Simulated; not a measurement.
This cell of ZnSnO3 (LiNbO3 type, space group R3c) is off equilibrium:

```yaml
crystal:
  lattice:
    - [2.67093, 1.54206, 4.73645]
    - [-2.67093, 1.54206, 4.73645]
    - [0.00000, -3.08413, 4.73645]
  atoms:
    - { symbol: Zn, position: [0.30001, 0.28571, 0.29552] }
    - { symbol: Zn, position: [0.80179, 0.78748, 0.79197] }
    - { symbol: Sn, position: [0.01171, 0.02182, 0.00306] }
    - { symbol: Sn, position: [0.50257, 0.51269, 0.52133] }
    - { symbol: O, position: [0.74765, 0.12561, 0.39356] }
    - { symbol: O, position: [0.40865, 0.72102, 0.10986] }
    - { symbol: O, position: [0.11554, 0.40866, 0.70249] }
    - { symbol: O, position: [0.89859, 0.61846, 0.24495] }
    - { symbol: O, position: [0.22642, 0.89860, 0.62414] }
    - { symbol: O, position: [0.60840, 0.19979, 0.91369] }
```

Computed with PBE (plane waves to 420 eV, PAW, scalar-relativistic). k mesh 8×8×8 (Γ-centred), Fermi-Dirac smearing 0.05 eV. Compression counts positive. ZnSnO3 was placed on the LiNbO3 prototype, a known metastable phase that is made at high pressure. ZnSnO3 was relaxed with its symmetry unable to fall.

**Question.** What forces act on the atoms (eV/Å, Cartesian)?

**Answer.** 
| atom | Fx | Fy | Fz |
|---|---|---|---|
| Zn1 | -0.511 | 0.139 | -0.035 |
| Zn2 | -0.531 | -0.094 | -0.032 |
| Sn3 | 0.594 | -1.108 | 0.016 |
| Sn4 | 0.763 | 1.006 | -0.001 |
| O5 | -0.107 | -0.232 | -0.333 |
| O6 | -0.049 | -0.096 | 0.050 |
| O7 | 0.094 | -0.252 | 0.318 |
| O8 | 0.017 | 0.237 | -0.278 |
| O9 | -0.090 | 0.082 | -0.099 |
| O10 | -0.181 | 0.318 | 0.394 |

**Question.** What is the stress tensor (GPa)?

**Answer.** 
```
   0.05     0.09    -1.08
   0.09    -0.17    -0.13
  -1.08    -0.13     0.28
```
The pressure, a third of the trace, is 0.05 GPa.

(For displaced atoms, the force is minus the slope of the energy, and its curvature is a force constant, which sets phonon frequencies.)
